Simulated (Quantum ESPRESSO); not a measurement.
**Band energies of MoSe2 monolayer at -4 % uniaxial strain**

```
CELL_PARAMETERS angstrom
      3.13766     0.00000     0.00000
     -1.56883     2.83052     0.00000
      0.00000     0.00000    16.30000
ATOMIC_POSITIONS crystal
  Se 0.00092 0.00183 0.89647
  Se 0.00092 0.00183 0.10353
  Mo 0.33150 0.66300 0.00000
```

PBEsol (Quantum ESPRESSO, PseudoDojo norm-conserving, 86 Ry, no spin-orbit coupling); path ΓXA1YΓ; energies in eV from the valence-band maximum.

```csv
k (1/Å),point,band 19,band 20,band 21,band 22,band 23,band 24,band 25,band 26
0.00,Γ,-2.22,-1.79,-1.13,-0.81,-0.62,3.03,3.16,3.30
0.33,,-2.61,-1.90,-1.65,-0.80,-0.63,2.41,2.46,2.80
0.65,,-3.63,-3.07,-1.59,-1.01,-0.85,1.49,2.27,2.47
0.98,,-3.58,-3.45,-2.79,-1.70,-0.55,1.88,2.58,2.98
1.31,X,-4.23,-3.44,-3.23,-2.32,-0.01,1.81,2.41,3.32
1.41,,-3.98,-3.37,-3.27,-2.24,-0.07,1.89,2.48,3.26
1.73,,-3.92,-3.10,-2.06,-1.69,-0.30,2.16,2.77,3.46
2.05,,-3.97,-2.97,-2.07,-1.10,-0.40,2.17,2.65,3.65
2.47,,-3.98,-3.37,-3.27,-2.24,-0.07,1.89,2.48,3.26
2.58,A1,-4.23,-3.44,-3.23,-2.32,-0.01,1.81,2.41,3.32
2.78,,-3.90,-3.17,-3.17,-2.27,-0.11,1.89,2.59,3.07
3.07,,-3.96,-2.73,-2.18,-1.46,-0.22,2.18,2.61,3.74
3.27,Y,-4.03,-2.43,-2.27,-0.97,-0.09,2.23,2.49,3.72
3.46,,-4.02,-2.35,-2.20,-1.12,-0.20,2.25,2.26,3.58
3.73,,-4.05,-1.95,-1.79,-1.23,-0.74,1.74,2.51,2.93
4.01,,-3.02,-1.39,-1.33,-1.17,-0.76,1.93,2.50,3.07
4.38,Γ,-2.22,-1.79,-1.13,-0.81,-0.62,3.03,3.16,3.30
```

The PBEsol gap is 1.48 eV; at least one edge lies off the plotted path, at a point of the SCF mesh. The smallest direct gap is 1.80 eV. The valence-band maximum lies 5.26 eV below the vacuum level.

Spin-orbit splittings are left out.

Geometry strained from the cell relaxed with PBEsol, atoms relaxed again.

Letters of k points follow the standard setting of the lattice, whose axes may be ordered differently from the printed cell.
